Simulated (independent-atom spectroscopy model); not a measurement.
**X-ray reflectivity of PbS / Si**

Calculated: specular X-ray reflectivity by Parratt recursion with Névot-Croce roughness and Henke factors; no beam divergence or background; θ is the grazing angle of incidence, not 2θ. Photon energy 6930.3 eV; layers from the top.

| layer | density (g/cm³) | thickness (nm) | roughness of its top (nm) |
| --- | --- | --- | --- |
| PbS | 6.67 | 31.2 | 0.91 |
| Si | 2.33 | substrate | 0.59 |

```tsv
θ (°)	log₁₀ R
0.09	-0.03
0.13	-0.04
0.17	-0.06
0.21	-0.07
0.25	-0.10
0.29	-0.13
0.33	-0.18
0.37	-0.30
0.41	-0.72
0.45	-0.93
0.49	-1.38
0.53	-1.59
0.57	-1.53
0.61	-2.09
0.65	-2.21
0.69	-1.99
0.73	-2.35
0.77	-2.98
0.81	-2.49
0.85	-2.51
0.89	-3.17
0.93	-3.29
0.97	-2.85
1.01	-3.03
1.05	-3.96
1.09	-3.57
1.13	-3.24
1.17	-3.51
1.21	-4.78
1.25	-3.88
1.29	-3.62
1.33	-3.96
1.37	-5.81
1.41	-4.22
1.45	-3.99
1.49	-4.37
1.53	-8.22
1.57	-4.56
1.61	-4.35
1.65	-4.74
1.69	-6.45
1.73	-4.91
1.77	-4.71
1.81	-5.08
1.85	-6.21
1.89	-5.26
1.93	-5.06
1.97	-5.40
2.01	-6.20
2.05	-5.59
2.09	-5.41
2.13	-5.70
2.17	-6.30
2.21	-5.92
2.25	-5.75
2.29	-6.00
2.33	-6.45
2.37	-6.23
2.41	-6.09
2.45	-6.29
```

The reflectivity stays below one half from 0.37° on. Away from its ends the grid shows 13 minima deeper than 0.02 in log₁₀ R, and log₁₀ R is -6.3 at 2.45°.
